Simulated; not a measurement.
Energy ranking of RbPrSn structures

All numbers below come from DFT PBE, scalar-relativistic, plane waves, PAW, and for the lanthanide a 4f-in-core norm-conserving potential. All cells share a 660 eV cutoff and Γ-centred k meshes spaced at most about 0.3 Å⁻¹ (about 0.25 or finer for metals, 2π included). No spin polarisation.

Formation energies are uncorrected and refer to the elements' standard structures at the same level. The references include grey tin.

These are static total energies at zero pressure. The comparison covers the computed candidates alone.

Invented guesses were relaxed alike, and ends that match in structure were merged. ΔE counts from the first row. Coordination counts all near atoms (those within 1.25 times the shortest distance at each site; a plus sign parts nearer from farther groups). The ends were matched against large subsets of the Crystallography Open Database and the Materials Project, so a missing match doesn't prove that a structure is unreported.

```tsv
#	reached from	type and space group	atoms	Å³/atom	coordination	ΔE (meV/atom)	gap on mesh (eV)	in databases
1	LaSiRu type (P4/nmm)	P4/nmm (No. 129)	6	37.1	Rb 4+4, Pr 5, Sn 9	0	0.00	no match
2	random cell	Pmmm (No. 47)	3	47.1	Rb 10+2, Pr 4, Sn 4	59	0.00	no match
3	DyZnSi type (P-6m2)	P-6m2 (No. 187)	3	35.6	Rb 11, Pr 14, Sn 11	339	0.00	no match
4	random cell	P4/mmm (No. 123)	3	47.5	Rb 6, Pr 4, Sn 2	1577	0.00	no match
```

The lowest: Space group P4/nmm (No. 129), tetragonal, a = 4.767 Å, c = 9.802 Å. Around Rb lie 4 Rb at 3.37 Å, 4 Sn at 3.79 Å, 4 Pr at 4.40 Å and 4 Rb at 4.77 Å; Pr is surrounded by 1 Sn at 3.16 Å, 4 Sn at 3.46 Å, 4 Pr at 4.14 Å and 4 Rb at 4.40 Å; Sn is surrounded by 1 Pr at 3.16 Å, 4 Pr at 3.46 Å and 4 Rb at 3.79 Å. Its energy over the elements is −0.23 eV/atom. A negative formation energy is needed for stability but isn't enough: competing phases decide. An observed structure of this formula, if there is one, may be missing.

```
Rb Pr Sn
1.0
     4.76698    0.00000    0.00000
     0.00000    4.76698    0.00000
     0.00000    0.00000    9.80245
Rb Pr Sn
2 2 2
Direct
  0.00000 0.00000 0.00000
  0.50000 0.50000 0.00000
  0.50000 0.00000 0.62226
  0.00000 0.50000 0.37773
  0.50000 0.00000 0.30035
  0.00000 0.50000 0.69965
```

The second: Space group Pmmm (No. 47), orthorhombic, a = 4.175 Å, b = 4.837 Å, c = 6.990 Å. Rb has 4 Sn at 4.07 Å, 2 Rb at 4.17 Å, 4 Pr at 4.25 Å and 2 Rb at 4.84 Å; Pr is surrounded by 4 Sn at 3.19 Å, 2 Pr at 4.17 Å and 4 Rb at 4.25 Å; around Sn lie 4 Pr at 3.19 Å and 4 Rb at 4.07 Å. Counting all near atoms, the first has Rb 4+4, Pr 5, Sn 9 and the second has Rb 10+2, Pr 4, Sn 4. Shaken at random and relaxed again, row 1 came back. Cells without such a test can be saddle points.

```cif
data_structure
_symmetry_space_group_name_H-M 'Pmmm'
_symmetry_Int_Tables_number 47
_cell_length_a 4.1750
_cell_length_b 4.8369
_cell_length_c 6.9901
_cell_angle_alpha 90.000
_cell_angle_beta 90.000
_cell_angle_gamma 90.000
_cell_volume 141.16
loop_
_atom_site_label
_atom_site_type_symbol
_atom_site_symmetry_multiplicity
_atom_site_Wyckoff_symbol
_atom_site_fract_x
_atom_site_fract_y
_atom_site_fract_z
_atom_site_occupancy
Rb1 Rb 1 c 0.00000 0.00000 0.50000 1
Pr1 Pr 1 e 0.00000 0.50000 0.00000 1
Sn1 Sn 1 b 0.50000 0.00000 0.00000 1
```

Some types were kept out of the candidates beforehand, so the set may lack a known form.

The lanthanide is trivalent by construction, without f bands, f moments or other valences. The reference runs of the other elements, and any phases without the lanthanide, used 420 eV, which shifts energies against them by under 10 meV/atom. The lanthanide's reference is the lowest of its hcp, dhcp and fcc cells.
